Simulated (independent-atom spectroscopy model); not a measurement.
Simulated: specular X-ray reflectivity by Parratt recursion with Névot-Croce roughness and Henke factors; no beam divergence or background; θ is the grazing angle of incidence, not 2θ. Photon energy 8047.8 eV (λ = 1.5406 Å).

Q: A film of Au lies on Si (density 2.33 g/cm³, roughness 0.66 nm). What thickness, density and surface roughness give this curve?

(θ (°), log₁₀ R): (0.100, -0.02), (0.150, -0.03), (0.200, -0.04), (0.250, -0.06), (0.300, -0.09), (0.350, -0.12), (0.400, -0.17), (0.450, -0.24), (0.500, -0.35), (0.550, -0.50), (0.600, -0.73), (0.650, -1.05), (0.700, -1.50), (0.750, -2.16), (0.800, -3.12), (0.850, -2.66), (0.900, -2.31), (0.950, -2.20), (1.000, -2.20), (1.050, -2.29), (1.100, -2.45), (1.150, -2.68), (1.200, -3.01), (1.250, -3.47), (1.300, -4.28), (1.350, -5.34), (1.400, -4.16), (1.450, -3.82), (1.500, -3.69), (1.550, -3.67), (1.600, -3.72), (1.650, -3.85), (1.700, -4.03), (1.750, -4.29), (1.800, -4.65), (1.850, -5.18), (1.900, -6.11), (1.950, -6.13), (2.000, -5.52), (2.050, -5.28), (2.100, -5.19), (2.150, -5.20), (2.200, -5.27), (2.250, -5.41), (2.300, -5.61), (2.350, -5.87), (2.400, -6.22), (2.450, -6.67), (2.500, -7.17), (2.550, -7.26), (2.600, -7.03), (2.650, -6.89), (2.700, -6.84), (2.750, -6.88), (2.800, -6.97), (2.850, -7.12), (2.900, -7.31), (2.950, -7.56), (3.000, -7.86), (3.050, -8.20)

A: The curve was made with thickness 7.15 nm, density 16.42 g/cm³ and roughness 0.75 nm. In a fit the fringe spacing fixes the thickness, the fringe contrast, and the critical angle where the film's is the higher one, the density, and the decay at high angle the roughness. Three successive clear minima on this grid, from 1.35° to 2.55°, give λ/(2Δsin θ) ≈ 7.4 nm without a refraction correction.
